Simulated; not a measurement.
CaF₂ (fluorite, space group No. 225), the unnamed program at the PBEsol level (PAW): ε∞ = 2.32, cell volume 39.81 Å³. Infrared-active transverse modes:

```json
[
 {"ω_TO (cm⁻¹)": "249.1", "oscillator strength S_xx (e²/amu)": "0.2891"}
]
```

### Question
Compute the static dielectric constant.

### Answer
Each mode adds (4.921e7/V) S/ω²: 5.76. So ε0 = 8.08.

### Question
What LO frequency does the Lyddane–Sachs–Teller relation give?

### Answer
ω_LO = ω_TO √(ε0/ε∞) = 465 cm⁻¹.

Space group Fm-3m (fluorite). The PBEsol relaxation kept the symmetry of its start; phonons on a q-mesh show no instability.

Potentials: the earlier of the program's two PAW sets. The files were generated under PBE; for other functionals the program regenerates the frozen cores, and for LDA and PBEsol the local potential too.
